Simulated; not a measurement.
Crystals of one structure type (zinc blende) and one family of elements, relaxed and computed with r²SCAN in a plane-wave PAW code.

```csv
crystal,V (Å³/atom),B₀ by P(V) fit (GPa)
BN,5.88,392
AlN,10.43,210
BAs,13.68,141
BiB,20.68,?
GaAs,22.74,72.3
InAs,28.49,57.2
GaSb,28.81,52.9
```

Question: Fit a straight line to ln B₀ against ln V and predict the withheld value.

Answer: Least squares on the 6 shown rows: ln B₀ = -1.26 × ln V + (8.239), with a scatter of 4 %. For BiB this gives 83.3. The run itself gave 79.5, below the line by slightly more than the scatter.

Constructed cells (a structure type filled with these elements, in neither database checked): BiB, zinc blende. All cells were relaxed under the symmetry of their starts (and spin orders); stability against distortions was not tested throughout. Spin–orbit coupling is left out wherever it is not named.

Potentials: the later of the program's two PAW sets.
